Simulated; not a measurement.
How far is this Al3NiPd2 from the hull?

All numbers below come from DFT PBE, scalar-relativistic, plane waves, PAW. All cells share a 420 eV cutoff and Γ-centred k meshes spaced at most about 0.3 Å⁻¹ (about 0.25 or finer for metals, 2π included). No spin polarisation.

Formation energies are uncorrected and refer to the elements' standard structures at the same level.

Temperature and zero-point effects are left out.

The competitors are the elements and 15 reference phases of this chemical system (from databases or known types, among them Al21Pd8, Al2Pd, Al3Ni, Al3Ni2, Al3Ni5, Al3Pd2, Al3Pd5, Al4Ni3), relaxed at the same level; other known phases may be missing.

The candidate was reached from: Ni/Pd ordered on a cell of AlNi.

```yaml
crystal:
  lattice:
    - [2.99401, 0.00000, 0.00000]
    - [0.00000, 2.99401, 0.00000]
    - [0.00000, 0.00000, 9.20930]
  atoms:
    - { symbol: Al, position: [0.00000, 0.00000, 0.84899] }
    - { symbol: Al, position: [0.00000, 0.00000, 0.15101] }
    - { symbol: Al, position: [0.00000, 0.00000, 0.50000] }
    - { symbol: Ni, position: [0.50000, 0.50000, 0.00000] }
    - { symbol: Pd, position: [0.50000, 0.50000, 0.32593] }
    - { symbol: Pd, position: [0.50000, 0.50000, 0.67407] }
```

**Question.** Into what would it decompose?

**Answer.** Its formation energy is -0.782 eV/atom. The lowest competing mixture at this composition is this:

```
phase       space group             source  share of atoms  ΔE_f (eV/atom)
 AlNi  P4/mmm (No. 123)  Materials Project          0.3333          -0.653
 AlPd   P2_13 (No. 198)  Materials Project          0.6667          -0.901
```

The mixture lies at -0.818 eV/atom, and the candidate lies 36 meV/atom above it (37 meV/atom from unrounded values). The candidate matches no cell in the subsets of the Crystallography Open Database and the Materials Project at hand. That margin is within the range where metastable phases are often made. Checks: no imaginary mode at Γ (other wave vectors untested).
